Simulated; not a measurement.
# Computed properties of TeO$_{2}$

TeO$_{2}$:
```
CELL_PARAMETERS angstrom
      4.43466     0.00000     0.00000
      0.00000     4.88374     0.00000
      0.00000     0.00000     8.78037
ATOMIC_POSITIONS crystal
  Te 0.38149 0.03230 0.60247
  Te 0.11851 0.96770 0.10247
  Te 0.88149 0.46770 0.39753
  Te 0.61851 0.53230 0.89753
  O  0.77396 0.14323 0.53988
  O  0.72604 0.85677 0.03988
  O  0.27396 0.35677 0.46012
  O  0.22604 0.64323 0.96012
  O  0.17070 0.75334 0.27512
  O  0.32930 0.24666 0.77512
  O  0.67070 0.74666 0.72488
  O  0.82930 0.25334 0.22488
```

Space group P2_12_12_1 (No. 19); conventional cell a = 4.4347 Å, b = 4.8837 Å, c = 8.7804 Å, α = 90.00°, β = 90.00°, γ = 90.00°.

Method: r²SCAN (plane waves, PAW). Geometry: relaxed at this level of theory. Other levels are named where they apply.

Cell and energy:

- Volume per atom: 15.85 Å³
- Density: 5.57 g/cm³
- Formation energy from the elements (no fitted shifts): -1.03 eV/atom

Electronic structure:

- Band gap: 3.50 eV (indirect)
- Valence-band maximum: on the Γ–X line, 23 % of the way from Γ (k = -0.115, 0.000, 0.000 in fractions of the reciprocal vectors)
- Conduction-band minimum: off the standard path, at k = (0.365, 0.312, 0.000) in fractions of the reciprocal vectors
- Smallest direct gap on the standard path: 3.72 eV

The first step of the workflow began from a Materials Project structure, measured or hypothetical; the Crystallography Open Database files this formula in space group No. 19, but the cells were not matched. Whether it is the stable phase at ambient conditions was not checked. The r²SCAN relaxation kept the symmetry of its start; its stability against distortions is not shown here. The references are the lowest solids computed at this level, not always the standard phases (solids in place of the gases). Spin–orbit coupling is left out wherever it is not named.

Potentials: the earlier of the program's two PAW sets.
